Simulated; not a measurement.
According to LDA (plane waves, PAW), PbS in the tetragonal phase (P4/nmm; Pb on 2c, S on 2a) relaxes to a = 4.989 Å, c = 3.899 Å. Its formation energy from the elements is -0.40 eV/atom, with no fitted shifts.

The Kohn–Sham gap is 0.31 eV (indirect). The electron mass is 0.17, 0.25, 0.62 mₑ (principal values). The hole mass is 0.24, 0.84, 1.3 mₑ (principal values).

An equation-of-state fit gives a bulk modulus of 33.9 GPa. The relaxed-ion elastic constants in GPa are C11 = 37.1, C12 = 91.1, C13 = 21.0, C33 = 40.2, C44 = 4.6, C66 = 40.9. Without the LO–TO term the highest mode at Γ lies at 167 cm⁻¹.

The start of the workflow was typed in or built on a structure type; neither database checked (COD, Materials Project) lists it. It is not the phase usual at ambient conditions (space group No. 225). Symmetry was held in the LDA relaxation. At this level the phase is mechanically unstable. The volume moved by -25 % from the start of the relaxation. A crystal of weakly bound layers computed without a dispersion correction: the cell and the soft elastic constants depend strongly on that. The references are the lowest solids computed at this level, not always the standard phases. Spin–orbit coupling is left out wherever it is not named.

Potentials: the earlier of the program's two PAW sets. The files were generated under PBE; for other functionals the program regenerates the frozen cores, and for LDA and PBEsol the local potential too.
